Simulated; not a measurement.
Polymorphs of Te₂Mo, each relaxed with PBE in a plane-wave PAW code:

A: Pnnm, a = 6.0385 Å, b = 6.8387 Å, c = 3.5053 Å, α = β = γ = 90.00°

B: P-3m1, a = b = 3.509 Å, c = 7.926 Å, α = β = 90.00°, γ = 120.00°

C: R-3m, a = 3.5079 Å, b = 3.5079 Å, c = 22.0215 Å, α = 90.00°, β = 90.00°, γ = 120.00°

D: P6_3/mmc, a = b = 3.556 Å, c = 15.344 Å, α = β = 90.00°, γ = 120.00°

E: I4_1/amd, a = 5.1878 Å, b = 5.1878 Å, c = 14.2823 Å, α = 90.00°, β = 90.00°, γ = 90.00°

F: fluorite or antifluorite type (Fm-3m), a = 6.655 Å, b = 6.655 Å, c = 6.655 Å, α = 90.00°, β = 90.00°, γ = 90.00°

**Question.** Put the candidates in order of energy per atom at 0 K, lowest first, for PBE.

**Answer.** D (+0 meV/atom), C (+164 meV/atom), B (+171 meV/atom), A (+180 meV/atom), F (+523 meV/atom), E (+530 meV/atom)

**Question.** Give each one's gap.

**Answer.** A no gap; B no gap; C no gap; D 0.97 eV; E no gap; F no gap.

Constructed cells (a structure type filled with these elements, in neither database checked): A; C; E; F. Not the usual ambient phase: A; B; C; E; F. Weakly bound layers, chains or molecules computed without a dispersion correction, so cells and soft constants are ill determined: B; C; D. All cells were relaxed under the symmetry of their starts (and spin orders); stability against distortions was not tested throughout. Rows with no word on spin ran without spin polarisation. Spin–orbit coupling is left out wherever it is not named.

Energies hold the estimated change up to a 700 eV cutoff; steps of a few meV lie near the error of the meshes.

Potentials: the later of the program's two PAW sets.
